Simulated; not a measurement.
Relaxed-ion elastic tensor of InGaP2 in space group R3m (No. 160; In on 3a, Ga on 3a, P on 3a, P on 3a) in GPa (Voigt order), the unnamed program at the PBE level (PAW); density 4.33 g/cm³, 23.64 Å³ per atom.

```
  121   38.9   33.7  -10.7    0.0    0.0
 38.9    121   33.7   10.7    0.0    0.0
 33.7   33.7    138    0.0    0.0    0.0
-10.7   10.7    0.0   34.4    0.0    0.0
  0.0    0.0    0.0    0.0   34.4  -10.7
  0.0    0.0    0.0    0.0  -10.7   41.0
```

Q: Is the crystal mechanically stable?

A: Yes: the smallest eigenvalue of C is 26.5 GPa.

Q: Work out the Voigt, Reuss and Hill averages.

A: K_V = 65.8, K_R = 65.7, K_H = 65.8; G_V = 40.2, G_R = 36.7, G_H = 38.4 GPa.

Q: Give Young's modulus, Poisson's ratio, Pugh's ratio and the universal anisotropy index.

A: E = 9KG/(3K + G) = 96.5 GPa; ν = 0.26; K/G = 1.71 (near the Pugh limit of 1.75, no verdict); A_U = 5G_V/G_R + K_V/K_R − 6 = 0.48.

Q: Estimate the sound speeds and the Debye temperature.

A: v_l = √((K + 4G/3)/ρ) = 5200 m/s, v_t = √(G/ρ) = 2980 m/s, mean 3310 m/s; Θ = (h/k)(3n/4πV)^(1/3) v_m = 343 K.

Q: Solve the Christoffel equation for the three sound speeds along x, y, z.

A: Eigenvalues of C_ijkl n_j n_l equal ρv² (piezoelectric stiffening left out). In km/s, slowest first: x 2.48, 3.36, 5.29; y 2.76, 3.08, 5.31; z 2.82, 2.82, 5.64.

Q: How much does each axis shrink under pressure?

A: Linear compressibilities β_i = Σ_j S_ij (j = 1 to 3): x 5.3, y 5.3, z 4.7 per TPa.

The first step of the workflow began from a Materials Project structure, measured or hypothetical; the Crystallography Open Database copy checked does not list it. With In and Ga taken as one species the cell has the higher symmetry F-43m, so it may be an ordered model of a mixed-site phase. Its standing as an ambient phase is unchecked. Symmetry was held in the PBE relaxation; of distortions, only those at the zone centre were tested. Spin–orbit coupling is left out wherever it is not named.

Potentials: the later of the program's two PAW sets.
